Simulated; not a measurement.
HfIN:
```
CELL_PARAMETERS angstrom
      1.85130     1.06885    10.81015
     -1.85130     1.06885    10.81015
      0.00000    -2.13770    10.81015
ATOMIC_POSITIONS crystal
  Hf 0.79438 0.79438 0.79438
  Hf 0.20562 0.20562 0.20562
  I  0.39320 0.39320 0.39320
  I  0.60680 0.60680 0.60680
  N  0.14001 0.14001 0.14001
  N  0.85999 0.85999 0.85999
```

Relaxed with r²SCAN. Special points in fractions of this cell's reciprocal vectors: Γ (0.000, 0.000, 0.000); T (0.500, 0.500, 0.500); H2 (0.827, 0.173, 0.500); H0 (0.500, -0.173, 0.173); L (0.500, 0.000, 0.000); S0 (0.337, -0.337, 0.000); S2 (0.663, 0.000, 0.337); F (0.500, 0.000, 0.500).

Task: List the band energies nearest the valence-band maximum at these points for plane-wave PAW r²SCAN.

Result: In eV from the valence-band maximum; about four levels below and three above (degenerate sets whole), none deeper than 8.9 eV; points with the same levels are listed once.

```csv
k,below,above
Γ,-0.14 -0.14 -0.05 -0.05,2.49 2.64 2.64
T,-0.19 -0.19 0.00 0.00,2.63 2.64 2.64
H2,-3.00 -2.26 -2.19 -1.24,1.27 2.66 3.74
L,-1.87 -1.78 -1.50 -1.45,2.37 3.26 3.48
S0,-2.99 -2.27 -2.18 -1.24,1.27 2.66 3.72
F,-2.00 -1.59 -1.57 -1.37,2.43 3.22 3.59
```

Space group R-3m. The workflow started from a Materials Project entry (that database holds measured and hypothetical structures alike); the Crystallography Open Database copy checked does not list it. Its standing as an ambient phase is unchecked. The cell was relaxed with r²SCAN under the symmetry of its start; whether a distortion lowers the energy is not shown. No spin polarisation was allowed. A crystal of weakly bound layers computed without a dispersion correction: the cell and the soft elastic constants depend strongly on that. Spin–orbit coupling is left out wherever it is not named.

Potentials: the later of the program's two PAW sets.
